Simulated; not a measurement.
Input and command of a calculation (plane waves; scalar-relativistic PAW potentials unless the input names others):

```yaml
crystal:
  lattice:
    - [3.0666401515, 0.0, 0.0]
    - [-1.5333200757, 2.7099880361, 0.0]
    - [0.0, 0.0, 34.0]
  atoms:
    - { symbol: Hf, position: [0.3374316928, 0.6748633855, 0.5418885713] }
    - { symbol: Hf, position: [0.6625683072, 0.3251366145, 0.4581114287] }
    - { symbol: "N", position: [0.0, 0.0, 0.5] }
    - { symbol: O, position: [0.0107139286, 0.0214278572, 0.5743364322] }
    - { symbol: O, position: [-0.0107139286, -0.0214278572, 0.4256635678] }
  periodic: [true, true, false]
basis:
  ecutwfc: 420
kpoints:
  mp_grid: { grid: [12, 12, 1] }
hamiltonian:
  xc: pbe
  dispersion: d3bj
scf:
  occupations: { method: gaussian, width: 0.1 }
  max_iter: [1, 2]
output:
  forces: true
  eigenvalues: true
  stress: true
```

```bash
dft run input.yaml --threads 1 --pin off --max-ram 2560MiB --backend cpu --events-out ev --progress --plain --runs-dir out
```

Question: Will this input run?

Answer: The program refuses it, because of a value of the wrong type (scf.max_iter: not typed → [1, 2]). Without that key it is accepted.

Abridged log:
```
Error: YAML parse error: error: line 22 column 13: expected string scalar
  --> <input>:22:13
   |
20 | scf:
21 |   occupations: { method: gaussian, width: 0.1 }
22 |   max_iter: [1, 2]
   |             ^ expected string scalar
23 | output:
24 |   forces: true
   |
```